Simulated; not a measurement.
```
CELL_PARAMETERS angstrom
      0.00000     2.77774     2.77774
      2.77774     0.00000     2.77774
      2.77774     2.77774     0.00000
ATOMIC_POSITIONS crystal
  Os 0.50000 0.50000 0.50000
  Os 0.75000 0.75000 0.75000
```

### Question
Give the reciprocal lattice vectors (with 2π) and the volume of the Brillouin zone.

### Answer
rows in 1/Å:
```
-1.1310   1.1310   1.1310
 1.1310  -1.1310   1.1310
 1.1310   1.1310  -1.1310
```

Zone volume 5.787 Å⁻³.

### Question
Reduce the Γ-centred 10×10×10 Monkhorst–Pack mesh by symmetry and time reversal: how many points are left?

### Answer
47 of 1000.

The structure was relaxed: PBE, not spin-polarised, no dispersion term. The cell is a decorated prototype, which may or may not be a known phase. (spglib and pymatgen; tolerance 0.01 Å.)
